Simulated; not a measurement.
InBi in space group P4/nmm (No. 129; In on 2a, Bi on 2c) at seven volumes, plane-wave PAW PBE, shape and atoms relaxed at each. One row is withheld.

| V (Å³/atom) | P (GPa) |
|---|---|
| 28.331 | 4.12 |
| 29.265 | ? |
| 30.199 | 1.12 |
| 31.133 | 0.00 |
| 32.067 | -0.88 |
| 33.001 | -1.41 |
| 33.935 | -1.84 |

Task: Fit the shown pressures and predict the withheld one.

Result: P = (3/2)B₀(x^(7/2) − x^(5/2))[1 + (3/4)(B′ − 4)(x − 1)] with x = (V₀/V)^(2/3). Least squares on the six rows gives V₀ = 31.137 Å³/atom, B₀ = 30.6 GPa, B′ = 7.77. At V = 29.265, x = 1.0422 and P = 2.40 GPa. The run itself gave 2.48 GPa.

The workflow started from a Materials Project entry (that database holds measured and hypothetical structures alike); the Crystallography Open Database files this formula in space group No. 129, but the cells were not matched. Whether it is the stable phase at ambient conditions was not checked. Symmetry was held in the PBE relaxation; whether a distortion lowers the energy is not shown. Spin–orbit coupling is left out wherever it is not named.

Potentials: the later of the program's two PAW sets.
